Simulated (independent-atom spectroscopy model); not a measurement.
**Ion backscattering of DyCuW₂O₈**

Material: DyCuW₂O₈, density 7.369 g/cm³ (from a DFT-relaxed cell). Simulated ion backscattering from a thin film (Rutherford cross sections with L'Ecuyer screening, mean atomic weights, no energy loss or resonances); ideal resolution, and atoms about as light as the ion give no peak.

Conditions: 1.5 MeV ⁴He ions, scattering angle 170°.

```
energy (keV)  assignment  relative intensity  kinematic factor  cross section (b/sr)
         544           O                 4.2            0.3625                 0.132
        1168          Cu                 7.7            0.7785                  1.94
        1360          Dy                39.9            0.9068                  10.0
        1376           W               100.0            0.9172                  12.5
```
